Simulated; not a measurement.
With DFT-PBE with PAW potentials, CoPdO$_{2}$ in the trigonal phase (R-3m; Pd on 3a, Co on 3b, O on 6c) relaxes to a = 2.862 Å, c = 17.833 Å. Pd has 2 nearest neighbours from 2.01 Å (linear); Co has 6 nearest neighbours from 1.91 Å (octahedral); O has 4 nearest neighbours from 1.91 Å (tetrahedral). Its formation energy from the elements is -0.83 eV/atom, with no fitted shifts.

Electronic character: metallic (no gap). The magnetic state found is non-magnetic (starting moments vanished).

The bulk modulus is 196 GPa.

The cell was relaxed with PBE under the symmetry of its start. The workflow began spin-polarised and lost its moments. No Hubbard U is applied. The compound may be a true metal, but semilocal functionals without U, or a wrong spin order, can also close a gap. The references are the lowest solids computed at this level, not always the standard phases (solids in place of the gases). Scalar-relativistic: spin–orbit coupling is off unless named, which matters more the heavier the elements.

Potentials: the later of the program's two PAW sets.
